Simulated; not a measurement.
The cell below belongs to a search over invented structures; it isn't taken from experiment.

Input and command of a plane-wave DFT calculation:

```yaml
crystal:
  lattice:
    - [5.8663473166, 0.0, 0.0]
    - [0.0, 5.8663473166, 0.0]
    - [0.0, 0.0, 4.2270102817]
  atoms:
    - { symbol: Lu, position: [0.0, 0.0, 0.5] }
    - { symbol: Lu, position: [0.5, 0.5, 0.5] }
    - { symbol: F, position: [0.0, 0.0, 0.0] }
    - { symbol: F, position: [0.3009541533, 0.8009541533, 0.5] }
    - { symbol: F, position: [0.1990458467, 0.3009541533, 0.5] }
    - { symbol: F, position: [0.5, 0.5, 0.0] }
    - { symbol: F, position: [0.8009541533, 0.6990458467, 0.5] }
    - { symbol: F, position: [0.6990458467, 0.1990458467, 0.5] }
basis:
  ecutwfc: 420
kpoints:
  mp_grid: { grid: [4, 4, 6] }
hamiltonian:
  xc: pbe
scf:
  occupations: { method: gaussian, width: 0.02 }
output:
  forces: true
  stress: true
  eigenvalues: true
relax:
  adjacent_minimum: "off"
  f_tol: 0.01
  max_steps: 30
  cell: { stress_tol: 0.1, fix: [volume] }
```

```bash
dft run input.yaml --threads 1 --pin off --max-ram 2560MiB --backend cpu --events-out ev --progress --plain --runs-dir out
```

Processor: Arm Neoverse V1, 1 thread, on a host shared with other jobs.

Estimate time, memory and problem size.

About 90 s, peak memory 0.46 GiB. It solves 56 bands at 24 k points (after reduction by symmetry) with about 2827 plane waves, in 40 SCF iterations over 6 ionic steps.
